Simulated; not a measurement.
HfO2 (P4_2/nmc), relaxed with PBE (plane waves, PAW): a = 3.605 Å, b = 3.605 Å, c = 5.265 Å, α = 90.00°, β = 90.00°, γ = 90.00°.

```
Item                             Result
-------------------------------  ------
gap (eV)                           4.67
ΔH_f (eV/atom)                    -3.39
B₀ by P(V) fit (GPa)                165
electron conductivity mass (mₑ)    0.93
```

Question: The same phase is relaxed and computed with r²SCAN in the same code. What are the cell and these values now?

Answer: a = b = 3.577 Å, c = 5.204 Å, α = β = γ = 90.00°.

- gap (eV) = 5.27
- ΔH_f (eV/atom) = -3.72
- B₀ by P(V) fit (GPa) = 191
- electron conductivity mass (mₑ) = 0.93

Not the usual ambient phase: HfO2, P4_2/nmc (Hf on 2a, O on 4d). All cells were relaxed under the symmetry of their starts (and spin orders); stability against distortions was not tested throughout. Named crystals with no word on spin ran without spin polarisation. Spin–orbit coupling is left out wherever it is not named.

Potentials: the earlier of the program's two PAW sets. The files were generated under PBE; for other functionals the program regenerates the frozen cores, and for LDA and PBEsol the local potential too.

The program is a plane-wave DFT code.

Formation energies count from the lowest solids of the elements computed at the same level, not from gases.
